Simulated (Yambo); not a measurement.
# NaMgF3: lowest vertical excitons

```xyz
10
Lattice="1.4862 -4.9515 0.0000 1.4862 4.9515 0.0000 0.0000 0.0000 7.2911" Properties=species:S:1:pos:R:3 pbc="T T T"
F      1.4862    -1.2664     6.8672
F      1.4862     1.2664     0.4240
F      1.4862     1.2664     3.2216
F      1.4862    -1.2664     4.0695
F      1.4862     4.2379     1.8228
F      1.4862    -4.2379     5.4684
Na     1.4862    -2.4173     1.8228
Na     1.4862     2.4173     5.4684
Mg     0.0000     0.0000     0.0000
Mg     0.0000     0.0000     3.6456
```

The geometry is that of Materials Project entry mp-12948, symmetrised and not relaxed again.

BSE in Yambo on PBEsol (pw.x of Quantum ESPRESSO, ONCV potentials, without SOC) bands: 6×6×2 mesh, 18 valence and 6 conduction bands, static screening with 79 bands and a 3 Ry block, scissor 4.49 eV, Tamm-Dancoff; field along x.

```tsv
state	energy (eV)	states within 2 meV	relative strength	class	main transitions
1	9.79	1	< 0.01	dark	VB → CB (76 %)
2	9.93	1	1.00	strong	VB−1 → CB (60 %)
3	10.02	1	< 0.01	dark	several band pairs
4	10.04	1	< 0.01	dark	several band pairs
5	10.09	1	< 0.01	dark	several band pairs
6	10.11	1	< 0.01	dark	several band pairs
```

These are vertical excitations (zero momentum). The direct quasiparticle gap on this mesh is 11.44 eV; counted from there, state 1 is bound by 1.65 eV. Convergence with the mesh was not shown.

Spin singlets only. Strengths are relative to the strongest of the lowest states of this run; strong means a line over 3 % of the spectrum's maximum, dark under 0.03 %. Absolute energies carry the error of the G0W0 scissor, whose convergence isn't established; the long-wavelength screening was taken along (1,1,1) although the crystal is anisotropic.

The structure is a Materials Project entry; no match was found in the copy of COD used, and its stability was not checked.
